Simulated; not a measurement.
BC₃ (Cmcm), relaxed with PBE+D3(BJ) (plane waves, PAW): a = 5.1587 Å, b = 8.9387 Å, c = 6.5780 Å, α = 90.00°, β = 90.00°, γ = 90.00°.

| Property | Value |
|---|---|
| ΔH_f (eV/atom) | 0.21 |
| B₀ by P(V) fit (GPa) | 23.9 |

Problem. The same phase is relaxed and computed with r²SCAN+D4 in the same code. What are the cell and these values now?

Solution. a = 5.145 Å, b = 8.916 Å, c = 6.696 Å, α = β = γ = 90.00°.

- ΔH_f (eV/atom) = 0.18
- B₀ by P(V) fit (GPa) = 25.3

Typed or built starts, not in the databases checked: BC3, Cmcm (Pearson symbol oS32). All cells were relaxed under the symmetry of their starts (and spin orders); stability against distortions was not tested throughout.

Potentials: the earlier of the program's two PAW sets. The files were generated under PBE; for other functionals the program regenerates the frozen cores, and for LDA and PBEsol the local potential too.

The program is a plane-wave DFT code.

Formation energies count from the lowest solids of the elements computed at the same level, not from gases.
